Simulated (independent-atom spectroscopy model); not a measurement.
Line intensities are computed for a thin foil, without absorption or detector efficiency. Only a fixed set of main lines is modelled (Kα, Kβ; from Sc Lℓ, Lη, Lα, Lβ1-4,6,15, Lγ1-3; from Gd Mα and Mβ, which are rough), and Siegbahn partners within 80 eV are merged at their weighted mean. Lines under 0.5 % are left out. Conditions: 120 keV beam, spectrum up to 40 keV.

Question: Which composition gives this spectrum?

```tsv
energy (keV)	relative intensity
0.811	6.2
0.831	1.5
0.930	100.0
0.949	25.7
1.023	5.0
3.045	3.5
3.272	1.1
3.443	93.8
3.663	39.6
3.734	16.5
3.792	0.71
3.905	11.1
4.121	1.7
4.132	4.8
4.376	3.3
4.529	0.53
4.649	43.9
5.042	19.4
5.062	3.0
5.143	4.5
5.384	7.2
5.792	3.2
6.069	1.8
8.041	86.6
8.905	11.6
25.044	7.5
25.271	14.1
28.471	4.0
29.111	0.74
33.034	2.2
33.442	4.0
37.801	0.78
```

In this model the signal per atom, relative to the largest, is 1.00 for the peak at 0.930, 0.938 for the peak at 3.443, 0.878 for the peak at 4.649.

A. La₂CuSn₄
B. LaCuSn
C. LaCu₂Sn₂
D. LaCu₅Sn

Answer: C. Assignments: 0.811 Cu Lℓ, 0.831 Cu Lη, 0.930 Cu Lα1,2, 0.949 Cu Lβ1, 1.023 Cu Lβ3,4, 3.045 Sn Lℓ, 3.272 Sn Lη, 3.443 Sn Lα1,2, 3.663 Sn Lβ1, 3.734 Sn Lβ3,4, 3.792 Sn Lβ6, 3.905 Sn Lβ2,15, 4.121 La Lℓ, 4.132 Sn Lγ1, 4.376 Sn Lγ2,3, 4.529 La Lη, 4.649 La Lα1,2, 5.042 La Lβ1, 5.062 La Lβ4, 5.143 La Lβ3, 5.384 La Lβ2,15, 5.792 La Lγ1, 6.069 La Lγ2,3, 8.041 Cu Kα1,2, 8.905 Cu Kβ1,3, 25.044 Sn Kα2, 25.271 Sn Kα1, 28.471 Sn Kβ1,3, 29.111 Sn Kβ2, 33.034 La Kα2, 33.442 La Kα1, 37.801 La Kβ1. Intensity over signal per atom gives Cu 100.0/1.00 ≈ 100, Sn 93.8/0.938 ≈ 100, La 43.9/0.878 ≈ 50, in the ratio 2 : 2 : 1.
